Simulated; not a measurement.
InAs (zinc blende, F-43m) at seven volumes, PBEsol in a plane-wave PAW code, scaled uniformly. One row is withheld.

| V (Å³/atom) | P (GPa) |
|---|---|
| 25.658 | 6.55 |
| 26.504 | ? |
| 27.350 | 1.83 |
| 28.196 | 0.00 |
| 29.042 | -1.53 |
| 29.888 | -2.82 |
| 30.734 | -3.90 |

Task: Fit the shown pressures and predict the withheld one.

Result: P = (3/2)B₀(x^(7/2) − x^(5/2))[1 + (3/4)(B′ − 4)(x − 1)] with x = (V₀/V)^(2/3). Least squares on the six rows gives V₀ = 28.198 Å³/atom, B₀ = 55.5 GPa, B′ = 4.72. At V = 26.504, x = 1.0422 and P = 3.98 GPa. The run itself gave 3.99 GPa.

The PBEsol relaxation kept the symmetry of its start; of distortions, only those at the zone centre were tested.

Potentials: the earlier of the program's two PAW sets. The files were generated under PBE; for other functionals the program regenerates the frozen cores, and for LDA and PBEsol the local potential too.
